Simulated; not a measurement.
Relaxed structures of Nb for which phonons were computed (DFPT at Γ and, for small cells, zone-boundary points). These are PBEsol (plane waves to 420 eV, PAW, scalar-relativistic) values and carry that method's errors.

```tsv
structure	E − E(Im-3m, cI2, bcc (W type)) (eV/atom)	V (Å³/atom)
Im-3m, cI2, bcc (W type)	0.00	17.50
Fm-3m, cF4, fcc (Cu type)	0.35	18.13
Fmmm, oF8	0.36	18.24
P6₃/mmc, hP2, hcp (Mg type)	0.31	18.03
Pm-3n, cP8	0.12	17.95
```

Problem. Which of them are dynamically unstable at the sampled points?

Solution. 
- Im-3m, cI2, bcc (W type): nothing beyond 15i cm⁻¹
- Fm-3m, cF4, fcc (Cu type): unstable, lowest mode about 55i cm⁻¹
- Fmmm, oF8: unstable, lowest mode about 185i cm⁻¹
- P6₃/mmc, hP2, hcp (Mg type): unstable, lowest mode about 75i cm⁻¹
- Pm-3n, cP8: unstable, lowest mode about 75i cm⁻¹

Probably no minimum, since a slightly shaken restart fell lower: Fmmm, oF8 (by 0.36 eV/atom, to Im-3m); P6₃/mmc, hP2, hcp (Mg type) (by 0.31 eV/atom, to Im-3m). Each run could gain symmetry but not lose that of its start, so entries can be saddle points. Niobium's known phase is Im-3m, cI2, bcc (W type); the others are generated cells (placed on structure types, drawn at random, substituted or restacked) that were not matched to a known phase here. Static energies at zero pressure. The runs use different k-meshes, so differences are rounded accordingly. No spin polarisation in the result.
